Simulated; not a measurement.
Ge₂H:
```yaml
crystal:
  lattice:
    - [3.99750, 0.00000, 0.00000]
    - [-1.99875, 3.46194, 0.00000]
    - [0.00000, 0.00000, 40.00000]
  atoms:
    - { symbol: Ge, position: [0.66667, 0.33333, 0.45004] }
    - { symbol: Ge, position: [0.00000, 0.00000, 0.46957] }
    - { symbol: Ge, position: [0.00000, 0.00000, 0.53043] }
    - { symbol: Ge, position: [0.33333, 0.66667, 0.54996] }
    - { symbol: H, position: [0.66667, 0.33333, 0.41155] }
    - { symbol: H, position: [0.33333, 0.66667, 0.58845] }
```
The layer is periodic in x and y and isolated along z.

Relaxed with r²SCAN+D4.

**Question.** All from the unnamed program at the r²SCAN+D4 level (PAW), unless another level is named. Give the HSE06 gap on the r²SCAN+D4 cell.

**Answer.** 1.45 eV.

**Question.** Predict the electron effective mass with spin–orbit coupling, in the valley at Γ.

**Answer.** 0.078 mₑ.

**Question.** What about the electron affinity (Kohn–Sham)?

**Answer.** 3.64 eV.

**Question.** Predict the hole effective mass, in the valley at Γ.

**Answer.** band 1: 0.57 mₑ; band 2: 0.060 mₑ.

**Question.** What about the ionisation potential (Kohn–Sham)?

**Answer.** 4.71 eV.

Space group P-3m1 (diamond (111) sheet of 2 bilayers). The layer was typed in or built on a layer type; whether it exists free-standing was not checked. The cell was relaxed with r²SCAN+D4 under the symmetry of its start; whether a distortion lowers the energy is not shown. Spin–orbit coupling is left out wherever it is not named.

Potentials: the later of the program's two PAW sets.
